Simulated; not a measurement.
Simulated powder pattern, Cu Kα, λ = 1.54184 Å (kinematic, ideal powder, no thermal factors, no anomalous dispersion; the 30 strongest lines at most, above 1 %, up to 2θ = 90°):

| 2θ (°) | I/Imax (%) |
|---|---|
| 37.85 | 73 |
| 43.99 | 100 |
| 63.97 | 55 |
| 76.80 | 26 |
| 80.89 | 17 |

The pattern belongs to a structure relaxed with the unnamed program at the PBE level (PAW).

Q: Pick the material that matches.
(A) VN, rock salt
(B) TePb, rock salt
(C) BaO, rock salt
(D) GaN, rock salt

A: A, VN, rock salt

Q: Give the lattice parameters.

A: a = 4.117 Å.

Space group Fm-3m (rock salt). The cell was relaxed with PBE under the symmetry of its start. The workflow began spin-polarised and lost its moments.

Potentials: the later of the program's two PAW sets.
